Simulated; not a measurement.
A starting guess for ReS2:

```
CELL_PARAMETERS angstrom
      5.86158     0.00000     0.00000
      0.00000     5.86158     0.00000
      0.00000     0.00000     3.77488
ATOMIC_POSITIONS crystal
  Re 0.00000 0.00000 0.00000
  Re 0.50000 0.50000 0.50000
  S  0.30496 0.30496 0.00000
  S  0.80496 0.19504 0.50000
  S  0.19504 0.80496 0.50000
  S  0.69504 0.69504 0.00000
```

### Question
What pressure and largest force component does the unnamed program at the r²SCAN level (PAW) find here?

### Answer
-19.8 GPa and 0.25 eV/Å.

### Question
Cell and atoms are relaxed under the start's symmetry. What changes?

### Answer
The volume shrinks by 17.0 % and the energy changes by -270 meV/atom; space group P4_2/mnm. Structure at the end of this first relaxation, on a coarse k-mesh:
```
CELL_PARAMETERS angstrom
      5.46555     0.00000     0.00000
      0.00000     5.46555     0.00000
      0.00000     0.00000     3.60164
ATOMIC_POSITIONS crystal
  Re 0.00000 0.00000 0.00000
  Re 0.50000 0.50000 0.50000
  S  0.30343 0.30343 0.00000
  S  0.80343 0.19657 0.50000
  S  0.19657 0.80343 0.50000
  S  0.69657 0.69657 0.00000
```

The cell is a constructed one: a structure type filled with these elements; neither database checked (COD, Materials Project) lists it. Whether it is the stable phase at ambient conditions was not checked. Symmetry was held in the r²SCAN relaxation; its stability against distortions is not shown here. No spin polarisation was allowed. Scalar-relativistic: spin–orbit coupling is off unless named, which matters more the heavier the elements.

Potentials: the later of the program's two PAW sets.
